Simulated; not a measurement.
### Question
Band gap from PBEsol minus that from r²SCAN (eV), each on its own relaxed cell (plane waves, PAW; no spin–orbit coupling, no Hubbard U), over 71 phases of the class «crystals with elements from indium on»: what sign and size do you expect?

### Answer
Mean -0.50 eV, median -0.50 eV, mean absolute 0.50 eV; eight in ten lie between -0.71 and -0.15 eV, and 0 % are above zero. A gap can't fall below zero, so where PBEsol closes it, the difference is only minus the r²SCAN gap, however far the bands overlap; small differences among narrow-gap phases needn't mean that the functionals agree.

Some cases that may be named, with their rank among the 71 from the lowest: NiI2, R-3m (Ni on 3a, I on 6c) -1.06 eV (rank 1); LuF3, P-3c1 (Lu on 6f, F on 2a, F on 4d, F on 12g) -1.05 eV (rank 2); CdWO4, P2/c (Cd on 2f, W on 2e, O on 4g, O on 4g) -0.48 eV (rank 41); Cd2TeS, P3m1 (Cd on 1c, Cd on 1a, Te on 1a, S on 1c) -0.48 eV (rank 42); LaAs, rock salt -0.08 eV (rank 70); Ge2Sb2Te5, Cm (Pearson symbol mS18) -0.06 eV (rank 71).

The phases are those computed here (of each formula those with measured values and the lowest at some level), not a balanced benchmark, and neither functional is the truth. Pairs that end in unlike spin orders or unlike minima (c/a over 6 % apart, 30 % for weakly bound crystals), magnets with 4f shells, solids of gases and phases set aside for tests are left out.

1 of the phases carry moments, in the orders computed and without U. 1 (LuF3) holds 4f electrons in the valence, as a full shell. 2 are weakly bound layers, chains or molecules.

Spin orders computed, not proven ground states: NiI2, R-3m (Ni on 3a, I on 6c) with PBEsol ferromagnetic; NiI2, R-3m (Ni on 3a, I on 6c) with r²SCAN ferromagnetic. Not the usual ambient phase: Ge2Sb2Te5, Cm (Pearson symbol mS18). Standing as an ambient phase not checked: NiI2, R-3m (Ni on 3a, I on 6c); LuF3, P-3c1 (Lu on 6f, F on 2a, F on 4d, F on 12g); CdWO4, P2/c (Cd on 2f, W on 2e, O on 4g, O on 4g); Cd2TeS, P3m1 (Cd on 1c, Cd on 1a, Te on 1a, S on 1c); LaAs, rock salt. Weakly bound layers, chains or molecules computed without a dispersion correction, so cells and soft constants are ill determined: NiI2, R-3m (Ni on 3a, I on 6c) with PBEsol; NiI2, R-3m (Ni on 3a, I on 6c) with r²SCAN. All cells were relaxed under the symmetry of their starts (and spin orders); stability against distortions was not tested throughout. Named crystals with no word on spin ran without spin polarisation. Scalar-relativistic: spin–orbit coupling is off unless named, which matters more the heavier the elements.

Potentials: the later of the program's two PAW sets.

The program is a plane-wave DFT code.
